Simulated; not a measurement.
Na$_{2}$S (anti-fluorite, Fm-3m) under volume change, PBE (plane waves, PAW), scaled uniformly.

| V (Å³/atom) | E − E(relaxed) (meV/atom) | P (GPa) | gap on the k-mesh (eV) |
|---|---|---|---|
| 21.486 | 19.8 | 3.25 | 2.77 |
| 22.195 | 8.3 | 1.99 | 2.65 |
| 22.903 | 2.0 | 0.92 | 2.55 |
| 23.611 | 0.0 | 0.00 | 2.45 |
| 24.320 | 1.8 | -0.78 | 2.35 |
| 25.028 | 6.7 | -1.45 | 2.26 |
| 25.736 | 14.4 | -2.01 | 2.18 |

Q: What does a third-order Birch–Murnaghan fit give for V₀, B₀ and B′?

A: V₀ = 23.61 Å³/atom, B₀ = 28.1 GPa, B′ = 4.3.

Q: How does the gap respond to pressure near equilibrium?

A: dE_g/d ln V ≈ -3.3 eV, so dE_g/dP = −(dE_g/d ln V)/B₀ ≈ 120 meV/GPa (for the gap sampled on this mesh).

The cell was relaxed with PBE under the symmetry of its start.

Potentials: the later of the program's two PAW sets.
